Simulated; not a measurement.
Th₂CN

The computed numbers are results of LDA, scalar-relativistic (no spin polarisation) in a plane-wave PAW code at 420 eV, 10×10×10 k-mesh, Gaussian smearing of 0.05 eV; PAW files: the program's generated set soft_2.

```yaml
crystal:
  lattice:
    - [1.84696, 1.06634, 5.96827]
    - [-1.84696, 1.06634, 5.96827]
    - [0.00000, -2.13268, 5.96827]
  atoms:
    - { symbol: C, position: [0.00000, 0.00000, 0.00000] }
    - { symbol: N, position: [0.50000, 0.50000, 0.50000] }
    - { symbol: Th, position: [0.24920, 0.24920, 0.24920] }
    - { symbol: Th, position: [0.75080, 0.75080, 0.75080] }
```

The chain of runs began from a structure of the Materials Project database, expanded in volume; all values here are this work's own. Such entries can be computed or ordered models and not known phases.

The cell has space group R-3m (read at 0.01 Å). In it the stress is -0.01, -0.01, 0.01, 0.00, 0.00, 0.00 GPa and the largest force component 0.004 eV/Å. Each change below starts from this cell, without further relaxation. Stress is in GPa, positive in compression, in the order xx, yy, zz, yz, xz, xy; energies are counted from the cell above and are free energies with the smearing's entropy, which match forces and stress in a metal.

What happens when atom 4 (Th) is moved by 0.02 Å along y?

The energy changes by 1.1 meV per cell, and the force on it along the shift is -0.110 eV/Å (−F/u = 5.48 eV/Å²). Stress: -0.07, 0.07, 0.03, -0.11, 0.00, 0.00.
```
atom  Fx (eV/Å)      Fy      Fz
  C1      0.000   0.049  -0.002
  N2      0.000   0.038   0.001
 Th3      0.000   0.023   0.003
 Th4      0.000  -0.110  -0.003
```
In a harmonic crystal the energy would rise by −½F·u = ½ × 5.48 × 0.02² eV = 1.1 meV, which matches.

A single strain component, atoms carried along, gave the stress -0.01, 0.01, 0.03, -0.01, 2.04, 0.42. Which component, and about how large?

An engineering strain of -2 % in xz; the energy changes by 9.0 meV per cell.

Scalar-relativistic only: spin–orbit splittings of the heavy atoms' levels are missing. The cell is a metal with an odd number of electrons, and spin polarisation wasn't tried.

Timing: 3 timed runs behind this (LDA single point; inputs of 4 atoms) needed 19 to 22 s of wall time each, on 4 threads (processor not recorded). Launch command: `dft run input.yaml --threads 4 --pin off --max-ram 4096MiB --backend cpu --events-out ev --progress --plain --runs-dir out`. The program was a development build.
